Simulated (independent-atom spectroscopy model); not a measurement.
Model calculation of the refractive index n = 1 − δ + i β from Henke atomic scattering factors, independent atoms; the tables cover 30 eV to 30 keV.

The intended calculation: KAl₁₁O₁₇, density 3.274 g/cm³, photon energy 9251.7 eV.

Question: This was typed. What does the program do?

```yaml
formula: KAl11O17
density: -3.274   # g/cm3
photon_energy: 9251.7   # eV
```

Answer: It refuses the input: density must be positive. The density has a minus sign. The sound input gives δ = 7.866e-06 and β = 8.629e-08.
